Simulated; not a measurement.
Co₃BIr:
```yaml
crystal:
  lattice:
    - [3.80435, 0.00000, 0.00000]
    - [0.00000, 3.80435, 0.00000]
    - [0.00000, 0.00000, 3.80435]
  atoms:
    - { symbol: Co, position: [0.50000, 0.50000, 0.00000] }
    - { symbol: Co, position: [0.00000, 0.50000, 0.50000] }
    - { symbol: Co, position: [0.50000, 0.00000, 0.50000] }
    - { symbol: Ir, position: [0.00000, 0.00000, 0.00000] }
    - { symbol: B, position: [0.50000, 0.50000, 0.50000] }
```
The run is spin-polarised; directions of the spins, atom by atom: ↑ ↑ ↑ ↑ 0.

Relaxed with PBE. Special points in fractions of this cell's reciprocal vectors: Γ (0.000, 0.000, 0.000); X (0.000, 0.500, 0.000); M (0.500, 0.500, 0.000); R (0.500, 0.500, 0.500).

Task: List the band energies nearest the Fermi level at these points for PBE in a plane-wave PAW code.

Result: In eV from the Fermi level; about four levels below and three above (degenerate sets whole), none deeper than 8.9 eV; points with the same levels are listed once.

| k | below | above |
|---|---|---|
| Γ ↑ | -1.13 -1.13 -1.13 -1.04 -0.44 -0.44 | 0.32 0.32 0.32 |
| X ↑ | -1.59 -1.32 -1.13 -0.76 | 0.29 1.75 1.75 |
| M ↑ | -1.38 -1.38 -0.25 -0.25 | 0.66 1.13 2.80 |
| R ↑ | -0.50 -0.50 -0.50 -0.10 -0.10 | 3.61 3.61 3.61 |
| Γ ↓ | -1.66 -1.66 -1.66 -0.90 -0.90 | 0.41 0.41 0.41 |
| X ↓ | -0.90 -0.62 -0.62 -0.17 | 0.41 0.43 1.26 |
| M ↓ | -0.48 -0.35 -0.35 -0.35 | 1.06 1.06 1.35 |
| R ↓ | -1.34 -1.34 -1.34 -0.46 -0.46 -0.46 | 0.36 0.36 0.36 0.36 0.36 0.36 |

Space group Pm-3m. The cell is hypothetical: the elements were put on the sites of a known structure type, and neither database checked (COD, Materials Project) lists it. The PBE relaxation kept the symmetry of its start; whether a distortion lowers the energy is not shown. The final state is ferromagnetic, chosen from 5 collinear starts compared on coarse meshes (ties went to the first, and starts can fall back to one state), not a proven ground state. Its formation energy is positive at this level, so it is unstable against the elements. Scalar-relativistic: spin–orbit coupling is off unless named, which matters more the heavier the elements.

Potentials: the earlier of the program's two PAW sets.
